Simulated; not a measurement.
An input:

Input:
```yaml
crystal:
  lattice:
    - [3.2394676765, 0.0, 0.0]
    - [-1.6197338382, 2.8054613026, 0.0]
    - [0.0, 0.0, 5.1525636364]
  atoms:
    - { symbol: Zr, position: [0.3333333333, 0.6666666667, 0.75] }
    - { symbol: Zr, position: [0.6666666667, 0.3333333333, 0.25] }
kpoints:
  mp_grid: { grid: [14, 14, 8] }
hamiltonian:
  xc: r2scan
  dispersion: d4
  pseudopotentials: { paw: { folder: ./paw }, kind: paw }
scf:
  occupations: { method: gaussian, width: 0.1 }
relax:
  f_tol: 0.01
  max_steps: 60
  cell: { stress_tol: 0.008 }
output: { eigenvalues: true }
```

Question: How many symmetry operations and irreducible k-points will the run report?

Answer: 24 operations, 120 of 1568 k-points.

Question: With a cutoff of 500 eV, how many plane waves at Γ?

Answer: 1165.

It took roughly 50 core-seconds on shared server cores.

Space group P6_3/mmc (hcp (Mg type)). The r²SCAN+D4 relaxation kept the symmetry of its start. The run is not spin-polarised. The pairwise dispersion correction was not fitted to metals.

Potentials: the earlier of the program's two PAW sets. The files were generated under PBE; for other functionals the program regenerates the frozen cores, and for LDA and PBEsol the local potential too.

The program is a plane-wave DFT code.
